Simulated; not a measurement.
A starting guess for AlAg:

```
CELL_PARAMETERS angstrom
      1.58337    -4.81454     0.00000
      1.58337     4.81454     0.00000
      0.00000     0.00000     3.97392
ATOMIC_POSITIONS crystal
  Ag 0.63900 0.36100 0.25000
  Al 0.91800 0.08200 0.25000
  Ag 0.36100 0.63900 0.75000
  Al 0.08200 0.91800 0.75000
```

**Question.** What pressure and largest force component does PBE in a plane-wave PAW code find here?

**Answer.** 22.5 GPa and 1.11 eV/Å.

**Question.** Cell and atoms are relaxed under the start's symmetry. What changes?

**Answer.** The volume grows by 14.5 % and the energy changes by -264 meV/atom; space group Cmcm. Structure at the end of this relaxation, on an 11×11×8 k-mesh:
```
CELL_PARAMETERS angstrom
      1.42851    -5.34438     0.00000
      1.42851     5.34438     0.00000
      0.00000     0.00000     4.54195
ATOMIC_POSITIONS crystal
  Ag 0.66242 0.33758 0.25000
  Al 0.92337 0.07663 0.25000
  Ag 0.33758 0.66242 0.75000
  Al 0.07663 0.92337 0.75000
```

The start of the workflow was typed in or built on a structure type; neither database checked (COD, Materials Project) lists it. Its standing as an ambient phase is unchecked. The cell was relaxed with PBE under the symmetry of its start; its stability against distortions is not shown here. The run is not spin-polarised.

Potentials: the earlier of the program's two PAW sets.
